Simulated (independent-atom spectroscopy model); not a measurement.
Li₄Ca₂MgSi₂N₆: X-ray fluorescence

Material: Li₄Ca₂MgSi₂N₆, density 2.763 g/cm³ (from a DFT-relaxed cell). Simulated primary fluorescence of a thick homogeneous sample (Sherman equation, xraylib cascade cross sections); no secondary enhancement or detector response. Only a fixed set of main lines is modelled (Kα, Kβ; from Sc Lℓ, Lη, Lα, Lβ1-4,6,15, Lγ1-3; from Gd Mα and Mβ, which are rough), and Siegbahn partners within 80 eV are merged at their weighted mean. Lines under 1 keV or 0.3 % are left out.

Input settings:

```yaml
task: "xrf"
elements: ["Li", "Ca", "Mg", "Si", "N"]
counts: [4, 2, 1, 2, 6]
density: 2.763   # g/cm^3
photon_energy: 59.54   # keV
incidence_angle: 45   # deg
take_off_angle: 45   # deg
```

Conditions: 59.54 keV photons, incidence 45°, take-off 45° from the surface.

| energy (keV) | assignment | relative intensity | depth (μm) |
| --- | --- | --- | --- |
| 1.740 | Si Kα1,2 | 1.4 | 2.9 |
| 3.690 | Ca Kα1,2 | 100.0 | 12 |
| 4.013 | Ca Kβ1,3 | 15.8 | 15 |

The depth is the 1/e sampling depth of each line in this geometry.

Question: How do the shares of the listed intensity compare with the atomic fractions?

Answer: Ca: 98.8 % of the intensity, 13.3 % of the atoms; Si: 1.2 % of the intensity, 13.3 % of the atoms. Excitation, fluorescence yield and absorption in the matrix differ from line to line. No peak is listed for Li, Mg, N (not excited, outside the range or under the cut).
